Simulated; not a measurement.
A relaxed cell of Li2GaSb is given with its symmetry left out. The cell was found from a structure generator's guess, not taken from experiment.

Level of theory: DFT PBE, scalar-relativistic, plane waves, PAW. Cutoff 420 eV, Γ-centred mesh, Gaussian smearing, no spin polarisation.

```yaml
crystal:
  lattice:
    - [4.84018, 0.00000, 0.00000]
    - [-2.42009, 4.19172, 0.00000]
    - [0.00000, 0.00000, 5.15102]
  atoms:
    - { symbol: Li, position: [0.33333, 0.66667, 0.00000] }
    - { symbol: Li, position: [0.66667, 0.33333, 0.00000] }
    - { symbol: Ga, position: [0.00000, 0.00000, 0.00000] }
    - { symbol: Sb, position: [0.00000, 0.00000, 0.50000] }
```

The zero of energy is the elements' standard structures at the same level; no fitted shifts are applied.

Question: What space group does it have?

Answer: P6/mmm (No. 191). Conventional cell: a = 4.840 Å, c = 5.151 Å. Around Li lie 3 Ga at 2.79 Å and 3 Li at 2.79 Å; Ga is surrounded by 2 Sb at 2.58 Å and 6 Li at 2.79 Å; Sb is surrounded by 2 Ga at 2.58 Å.

Question: How far does it lie from the elements in energy?

Answer: +0.04 eV/atom. A positive value: parting into the elements would lower its energy.

Question: Is it a metal?

Answer: Yes, bands cross the Fermi level on the 12×12×10 mesh.

The last run used a 12×12×10 mesh (in the run's order of axes) for its 4-atom cell and Gaussian smearing of 0.10 eV. For metals, differences of a few meV/atom aren't resolved. These runs have no spin–orbit coupling, which can matter for Sb. Symmetry constrained the relaxation, so the result can be a saddle point.

Wall time of the runs with 4 atoms in the input, where recorded: PBE single point, 2.8 s; PBE cell relaxation (2 runs), 21 to 79 s each. They ran on one thread of Arm Neoverse V1. Launch command: `dft run input.yaml --threads 1 --pin off --max-ram 2048MiB --backend cpu --events-out ev --progress --plain --runs-dir out`. Each time covers all that its run computed. The hosts were shared, and the program was a development build.
